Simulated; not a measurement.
Input:

Input:
```yaml
crystal:
  lattice:
    - [2.8674760773, 0.0, 0.0]
    - [-1.4337380387, 2.4833071277, 0.0]
    - [0.0, 0.0, 4.6387046102]
  atoms:
    - { symbol: Ti, position: [0.0, 0.0, 0.0] }
    - { symbol: Al, position: [0.3333333333, 0.6666666667, 0.5] }
kpoints:
  mp_grid: { grid: [16, 16, 9] }
hamiltonian:
  xc: r2scan
  pseudopotentials: { paw: { folder: ./paw }, kind: paw }
scf:
  occupations: { method: gaussian, width: 0.1 }
relax:
  f_tol: 0.002
  max_steps: 60
  cell: { stress_tol: 0.015 }
output: { eigenvalues: true }
```

Output (shortened):

```
Pseudopotential: Ti, paw, valence charge 12
Pseudopotential: Al, paw, valence charge 3
Functional definition: r2SCAN
Crystal: 2 atoms, lattice volume = 33.031 Å³
Basis set: ecut = 500 eV, 833 PW (Γ), exchange–correlation on 96×96×144 points (64 copies of the dense FFT grid, shifted against one another)
Bands: 12, of which v1, the nominal top of the filled ones, is band 8 counted from 1 (7 counted from 0)
Symmetry: 12 space group operations
Space group: P-6m2 (ITA 187), of the structure as read, at distance tolerance 3.2e-5 Å
k-points: 150 of 2304 (time reversal used)
SCF iter   1: F=—  HF=-3045.543516 eV  |F-HF|=—  |Δ(HF+E_count)|=         —  Δρ=4.94e-2  dr2=9.53e-1  dr2_τ=2.85e-2  ethr=3.10e-3  ⟨swp⟩=4.5  Hψ=9161  notcnv=0
preconditioner: auto → none
SCF iter   2: F=—  HF=-3045.403626 eV  |F-HF|=—  |Δ(HF+E_count)|=   1.40e-1  Δρ=2.35e-2  dr2=3.59e-1  dr2_τ=3.42e-3  ethr=3.10e-3  ⟨swp⟩=2.8  Hψ=4406  notcnv=0  defer=38
SCF iter   3: F=—  HF=-3045.555793 eV  |F-HF|=—  |Δ(HF+E_count)|=   1.52e-1  Δρ=3.74e-2  dr2=1.22e0  dr2_τ=2.19e-2  ethr=2.39e-3  ⟨swp⟩=2.3  Hψ=3120  notcnv=0  defer=38  recentre
SCF iter   4: F=—  HF=-3045.337871 eV  |F-HF|=—  |Δ(HF+E_count)|=   2.18e-1  Δρ=5.78e-3  dr2=1.11e-2  dr2_τ=8.08e-4  ethr=2.39e-3  ⟨swp⟩=2.1  Hψ=3618  notcnv=0  defer=47
SCF iter   5: F=—  HF=-3045.336816 eV  |F-HF|=—  |Δ(HF+E_count)|=   1.06e-3  Δρ=4.82e-4  dr2=1.36e-4  dr2_τ=3.29e-6  ethr=7.39e-5  ⟨swp⟩=2.3  Hψ=2886  notcnv=0  defer=47
SCF iter   6: F=—  HF=-3045.336849 eV  |F-HF|=—  |Δ(HF+E_count)|=   3.35e-5  Δρ=2.41e-4  dr2=1.08e-5  dr2_τ=1.23e-6  ethr=9.09e-7  ⟨swp⟩=2.2  Hψ=2170  notcnv=0  defer=47
SCF iter   7: F=—  HF=-3045.336859 eV  |F-HF|=—  |Δ(HF+E_count)|=   9.26e-6  Δρ=4.21e-5  dr2=1.84e-7  dr2_τ=4.19e-8  ethr=7.21e-8  ⟨swp⟩=2.9  Hψ=2901  notcnv=0  defer=47
SCF iter   8: F=-3045.336859 eV  HF=-3045.336859 eV  |F-HF|=1.09e-9  |Δ(HF+E_count)|=   2.03e-7  Δρ=4.63e-6  dr2=2.58e-9  dr2_τ=3.23e-10  ethr=6.67e-10  ⟨swp⟩=6.1  Hψ=7677  notcnv=0
SCF 1 converged in 8 iterations: F = -3045.336859 eV  dr2 = 2.58e-9
relax step   1: F+E_penalty+E_count = -3045.33685877 eV  Δ(F+E_penalty+E_count) = +0.000e0 eV  max|allowed force component| = 6.072e-18 eV/Å  Δτ_max = 0.0000 Å  P = -0.011 GPa  Ω = 33.031 Å³  (8 SCF iters, dr2 threshold 1.00e-7 eV, accepted)
Crystal: 2 atoms, lattice volume = 33.029 Å³
iter 1 solved again at ethr=2.76e-7 eV; its pass at ethr=3.10e-3 eV (dr2=4.14e-5 eV) is discarded
SCF iter   1: F=—  HF=-3045.336864 eV  |F-HF|=—  |Δ(HF+E_count)|=         —  Δρ=3.00e-4  dr2=4.41e-5  dr2_τ=6.54e-5  ethr=2.76e-7  ⟨swp⟩=2.0  Hψ=11138  notcnv=0
preconditioner: auto → none
SCF iter   2: F=—  HF=-3045.336956 eV  |F-HF|=—  |Δ(HF+E_count)|=   9.25e-5  Δρ=3.01e-4  dr2=7.39e-5  dr2_τ=2.15e-6  ethr=2.76e-7  ⟨swp⟩=2.0  Hψ=2701  notcnv=0
SCF iter   3: F=—  HF=-3045.336943 eV  |F-HF|=—  |Δ(HF+E_count)|=   1.26e-5  Δρ=9.71e-5  dr2=1.70e-6  dr2_τ=1.46e-7  ethr=2.76e-7  ⟨swp⟩=2.0  Hψ=2157  notcnv=0
SCF iter   4: F=—  HF=-3045.336944 eV  |F-HF|=—  |Δ(HF+E_count)|=   5.99e-7  Δρ=4.21e-5  dr2=2.51e-7  dr2_τ=1.49e-8  ethr=1.13e-8  ⟨swp⟩=2.3  Hψ=2265  notcnv=0
SCF iter   5: F=-3045.336944 eV  HF=-3045.336944 eV  |F-HF|=9.39e-9  |Δ(HF+E_count)|=   1.94e-7  Δρ=1.04e-5  dr2=1.61e-8  dr2_τ=7.51e-10  ethr=1.33e-9  ⟨swp⟩=4.0  Hψ=4982  notcnv=0
SCF 2 converged in 5 iterations: F = -3045.336944 eV  dr2 = 1.61e-8
relax step   2: F+E_penalty+E_count = -3045.33694421 eV  Δ(F+E_penalty+E_count) = -8.544e-5 eV  max|allowed force component| = 2.891e-18 eV/Å  Δτ_max = 0.0000 Å  P = +0.043 GPa  Ω = 33.029 Å³  energy of the carried Pulay correction = +2.941e-6 eV  (5 SCF …
Crystal: 2 atoms, lattice volume = 33.045 Å³
iter 1 solved again at ethr=1.93e-9 eV; its pass at ethr=3.10e-3 eV (dr2=2.90e-7 eV) is discarded
SCF iter   1: F=—  HF=-3045.336937 eV  |F-HF|=—  |Δ(HF+E_count)|=         —  Δρ=2.95e-5  dr2=3.12e-7  dr2_τ=2.51e-6  ethr=1.93e-9  ⟨swp⟩=2.3  Hψ=11068  notcnv=0
preconditioner: auto → none
SCF iter   2: F=—  HF=-3045.336941 eV  |F-HF|=—  |Δ(HF+E_count)|=   4.21e-6  Δρ=1.14e-5  dr2=3.07e-8  dr2_τ=2.62e-9  ethr=1.93e-9  ⟨swp⟩=2.0  Hψ=2938  notcnv=0
SCF iter   3: F=-3045.336941 eV  HF=-3045.336941 eV  |F-HF|=4.17e-9  |Δ(HF+E_count)|=  5.81e-10  Δρ=4.60e-6  dr2=8.37e-9  dr2_τ=7.90e-10  ethr=1.15e-10  ⟨swp⟩=3.9  Hψ=4929  notcnv=0
SCF 3 converged in 3 iterations: F = -3045.336941 eV  dr2 = 8.37e-9
relax step   3: F+E_penalty+E_count = -3045.33694091 eV  Δ(F+E_penalty+E_count) = +3.302e-6 eV  max|allowed force component| = 1.648e-17 eV/Å  Δτ_max = 0.0000 Å  P = -0.019 GPa  Ω = 33.045 Å³  energy of the carried Pulay correction = -2.970e-6 eV  (3 SCF …
Crystal: 2 atoms, lattice volume = 33.040 Å³
iter 1 solved again at ethr=2.48e-10 eV; its pass at ethr=3.10e-3 eV (dr2=3.73e-8 eV) is discarded
SCF iter   1: F=—  HF=-3045.336943 eV  |F-HF|=—  |Δ(HF+E_count)|=         —  Δρ=7.28e-6  dr2=3.85e-8  dr2_τ=2.43e-7  ethr=2.48e-10  ⟨swp⟩=2.0  Hψ=11023  notcnv=0
preconditioner: auto → none
SCF iter   2: F=—  HF=-3045.336943 eV  |F-HF|=—  |Δ(HF+E_count)|=   4.33e-7  Δρ=8.45e-6  dr2=6.91e-8  dr2_τ=1.70e-9  ethr=2.48e-10  ⟨swp⟩=2.0  Hψ=2941  notcnv=0
SCF iter   3: F=—  HF=-3045.336943 eV  |F-HF|=—  |Δ(HF+E_count)|=   1.19e-8  Δρ=2.46e-6  dr2=1.55e-9  dr2_τ=1.40e-10  ethr=2.48e-10  ⟨swp⟩=2.0  Hψ=2198  notcnv=0
SCF iter   4: F=-3045.336943 eV  HF=-3045.336943 eV  |F-HF|=1.65e-10  |Δ(HF+E_count)|=  1.36e-10  Δρ=1.29e-6  dr2=3.00e-10  dr2_τ=1.50e-11  ethr=6.11e-12  ⟨swp⟩=3.6  Hψ=4807  notcnv=0
SCF 4 converged in 4 iterations: F = -3045.336943 eV  dr2 = 3.00e-10
relax step   4: F+E_penalty+E_count = -3045.33694320 eV  Δ(F+E_penalty+E_count) = -2.291e-6 eV  max|allowed force component| = 2.747e-17 eV/Å  Δτ_max = 0.0000 Å  P = +0.001 GPa  Ω = 33.040 Å³  energy of the carried Pulay correction = -9.983e-7 eV  (4 SCF …
Crystal: 2 atoms, lattice volume = 33.040 Å³
iter 1 solved again at ethr=9.05e-9 eV; its pass at ethr=3.10e-3 eV (dr2=1.36e-6 eV) is discarded
SCF iter   1: F=—  HF=-3045.336944 eV  |F-HF|=—  |Δ(HF+E_count)|=         —  Δρ=4.00e-6  dr2=6.11e-10  dr2_τ=4.95e-9  ethr=9.05e-9  ⟨swp⟩=3.0  Hψ=14291  notcnv=0
preconditioner: auto → none
SCF iter   2: F=—  HF=-3045.336944 eV  |F-HF|=—  |Δ(HF+E_count)|=   6.05e-9  Δρ=2.00e-6  dr2=2.68e-10  dr2_τ=1.56e-10  ethr=4.07e-12  ⟨swp⟩=2.0  Hψ=2937  notcnv=0
SCF iter   3: F=—  HF=-3045.336944 eV  |F-HF|=—  |Δ(HF+E_count)|=   1.71e-9  Δρ=1.24e-6  dr2=7.68e-10  dr2_τ=4.14e-11  ethr=1.79e-12  ⟨swp⟩=2.1  Hψ=2367  notcnv=0  recentre
SCF iter   4: F=—  HF=-3045.336944 eV  |F-HF|=—  |Δ(HF+E_count)|=  1.35e-10  Δρ=1.32e-7  dr2=5.67e-12  dr2_τ=6.96e-13  ethr=1.79e-12  ⟨swp⟩=2.1  Hψ=2312  notcnv=0
SCF iter   5: F=-3045.336944 eV  HF=-3045.336944 eV  |F-HF|=1.36e-12  |Δ(HF+E_count)|=  4.55e-13  Δρ=6.10e-8  dr2=9.15e-13  dr2_τ=4.35e-14  ethr=1.00e-12  ⟨swp⟩=4.1  Hψ=5833  notcnv=0
SCF 5 converged in 5 iterations: F = -3045.336944 eV  dr2 = 9.15e-13
relax step   5: F+E_penalty+E_count = -3045.33694448 eV  Δ(F+E_penalty+E_count) = -1.287e-6 eV  max|allowed force component| = 2.718e-17 eV/Å  Δτ_max = 0.0000 Å  P = +0.001 GPa  Ω = 33.040 Å³  stress off target by 1.52e-3 GPa  SCF on the basis re-selected at …
basis re-selected at this cell: Δ(F+E_penalty+E_count) = -1.287e-6 eV, ΔP = +0.000 GPa vs the last step
the relaxation is at rest under the 12 symmetry operations that the run kept from its start: a minimum is not shown …
SCF converged after 5 iterations
Stability not checked: this state was not tested for a lower state beside it, because too few of the mixer's solves of this state at the end of the SCF gave a …
Free energy (F): -3045.336944 eV
Harris-Foulkes:  -3045.336944 eV  (|F-HF|=1.36e-12)
Internal energy: -3045.324377 eV  (E = F + TS)
E sigma→0 (E₀):  -3045.330661 eV
Entropy (-TS):   -0.012567 eV (-6.284 meV/atom)
Fermi energy:    10.458254 eV
--- Per-component energies (eV) ---
  E_band       = -183.302939
  E_kinetic    = 303.513443
  E_local      = -1202.230138  (includes V_loc(G=0)·N_el)
  E_nonlocal   = 69.456974
  E_hartree    = 504.526996
  E_xc         = -147.166147
  E_vxc        = -192.153570  (∫ρ·V_xc dr)
  E_paw        = -1525.520223  (= ΣΔE_a)
  E_vpaw       = -182.480763  (= ΣTr[D̂ρ^β])
  E_aug_tail   = -0.000025  (compensation charges beyond the density's cutoff)
  E_vtau       = 11.537161  (kinetic-family band-sum trace: ∫τ·v_τ [+ j·A + Jᵃ·Aᵃ] dr)
  E_ewald      = -1047.591694
  E_core_change = -0.313564  (= ΣΔE_core)
  E_smearing   = -0.012567  (= −TS)
  E_closure    =  0.000000  (closes the sum)
  Σ components = -3045.336944   (vs F -3045.336944, Δ=0.00e0)
  [band-id]    e_kinetic+e_local+e_nonlocal+2·e_hartree+e_vxc+e_vpaw+e_augmentation_tail+e_vtau = -183.302925   (vs E_band -183.302939, Δ=1.36e-5)
--- Forces (eV/Å), atoms counted from 1 ---
  atom   1  Ti     0.00000000     0.00000000     0.00000000
  atom   2  Al     0.00000000     0.00000000     0.00000000
  max |Σ_I F_I| component: 3.82e-17 eV/Å
--- Stress (GPa, compression-positive) ---
        0.001522       0.000000       0.000000
        0.000000       0.001522       0.000000
        0.000000       0.000000      -0.000501
  P = ⅓ Tr σ = 0.0008 GPa (0.008 kbar)
--- Band table (eV; the first three rows and the last of 150) ---
  k-point 0: bands = ["-48.4059", "-23.6686", "-23.2429", "-23.2429", "0.9957", "8.0702", "8.4747", "11.8904", "11.8904", "13.5083", "13.5083", "14.8563"]
  k-point 1: bands = ["-48.4059", "-23.6692", "-23.2429", "-23.2429", "1.0793", "7.3040", "9.0772", "11.8921", "11.8921", "13.4980", "13.4980", "15.1216"]
  k-point 2: bands = ["-48.4058", "-23.6709", "-23.2428", "-23.2428", "1.3156", "6.3336", "9.6115", "11.8963", "11.8963", "13.4723", "13.4723", "15.8493"]
  k-point 149: bands = ["-48.2963", "-23.6910", "-23.6169", "-23.5617", "7.8692", "8.8768", "9.6794", "9.7585", "10.4078", "11.9609", "14.0471", "15.3834"]
--- Relaxed structure (4 steps of the walk, 4 accepted, 1 SCFs on fresh bases) ---
  F+E_penalty+E_count = -3045.33694448 eV   max|allowed force component| = 2.718e-17 eV/Å   (the final SCF, on the basis selected at the relaxed cell)
  cell:  # Å, volume = 33.0396 Å³
    - [2.870517216996095, 2.8898209544378206e-11, 0.0]
    - [-1.4352586085230739, 2.485940831904777, 0.0]
    - [0.0, 0.0, 4.6300346656877895]
  atoms:
    - { symbol: Ti, position: [0.0, -3.7007434155248937e-17, 0.0] }
    - { symbol: Al, position: [0.33333333333333326, 0.6666666666666665, 0.5] }
```

Cost: roughly 50 core-seconds on shared cores.

The first step of the workflow began from a Materials Project structure, measured or hypothetical; the Crystallography Open Database copy checked does not list it. With Ti and Al taken as one species the cell has the higher symmetry P6_3/mmc, so it may be an ordered model of a mixed-site phase. It is not the phase usual at ambient conditions (space group No. 123). Symmetry was held in the r²SCAN relaxation; whether a distortion lowers the energy is not shown. No spin polarisation was allowed.

Potentials: the earlier of the program's two PAW sets. The files were generated under PBE; for other functionals the program regenerates the frozen cores, and for LDA and PBEsol the local potential too.

The program is a plane-wave DFT code.
